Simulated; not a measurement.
A starting guess for CdTe:

```xyz
4
Lattice="4.3181 0.0000 0.0000 0.0000 4.3181 0.0000 0.0000 0.0000 7.6034" Properties=species:S:1:pos:R:3 pbc="T T T"
Cd     0.0000     2.1591     0.0000
Cd     2.1591     0.0000     3.8017
Te     0.0000     0.0000     1.9008
Te     0.0000     0.0000     5.7025
```

**Question.** What pressure does PBEsol in a plane-wave PAW code find here?

**Answer.** 0.5 GPa.

**Question.** Cell and atoms are relaxed under the start's symmetry. What changes?

**Answer.** The volume grows by 0.5 % and the energy changes by -3 meV/atom; space group P4_2/mmc. Structure at the end of this first relaxation, on a coarse k-mesh:
```xyz
4
Lattice="4.2876 0.0000 0.0000 0.0000 4.2876 0.0000 0.0000 0.0000 7.7513" Properties=species:S:1:pos:R:3 pbc="T T T"
Cd     0.0000     2.1438     0.0000
Cd     2.1438     0.0000     3.8756
Te     0.0000     0.0000     1.9378
Te     0.0000     0.0000     5.8134
```

The cell is a constructed one: a structure type filled with these elements; neither database checked (COD, Materials Project) lists it. It is not the phase usual at ambient conditions (space group No. 216). The PBEsol relaxation kept the symmetry of its start; whether a distortion lowers the energy is not shown. Scalar-relativistic: spin–orbit coupling is off unless named, which matters more the heavier the elements.

Potentials: the later of the program's two PAW sets.
